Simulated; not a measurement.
MgF₂:
```yaml
crystal:
  lattice:
    - [3.05899, 0.00000, 0.00000]
    - [-1.52950, 2.64916, 0.00000]
    - [0.00000, 0.00000, 30.00000]
  atoms:
    - { symbol: F, position: [0.66667, 0.33333, 0.46886] }
    - { symbol: Mg, position: [0.00000, 0.00000, 0.50000] }
    - { symbol: F, position: [0.33333, 0.66667, 0.53114] }
```
Free-standing layer in the xy plane with vacuum along z and no interaction between images.

Relaxed with r²SCAN+D4.

Problem. Tabulate the total density of states from r²SCAN+D4 in a plane-wave PAW code.

Solution. States/eV per cell of 3 atoms, means over 0.25 eV bins, energy of the bin centre from the valence-band maximum.

```
E (eV)  total
------  -----
-3.05    0.00
-2.80    2.03
-2.55    2.81
-2.30    5.95
-2.05    4.19
-1.80    2.04
-1.55    3.14
-1.30    3.04
-1.05    1.69
-0.80    5.95
-0.55    8.00
-0.30    3.60
-0.05    5.56
0.20     0.00
0.45     0.00
0.70     0.00
0.95     0.00
1.20     0.00
1.45     0.00
1.70     0.00
1.95     0.00
2.20     0.00
2.45     0.00
2.70     0.00
2.95     0.00
3.20     0.00
3.45     0.00
3.70     0.00
3.95     0.00
4.20     0.00
4.45     0.00
4.70     0.00
4.95     0.00
5.20     0.00
5.45     0.00
5.70     0.00
5.95     0.00
6.20     0.00
6.45     0.00
6.70     0.00
6.95     0.00
7.20     0.00
7.45     0.00
7.70     0.00
```

Space group P-3m1 (1T MX2-type). The layer was typed in or built on a layer type; whether it exists free-standing was not checked. The r²SCAN+D4 relaxation kept the symmetry of its start; whether a distortion lowers the energy is not shown.

Potentials: the later of the program's two PAW sets.
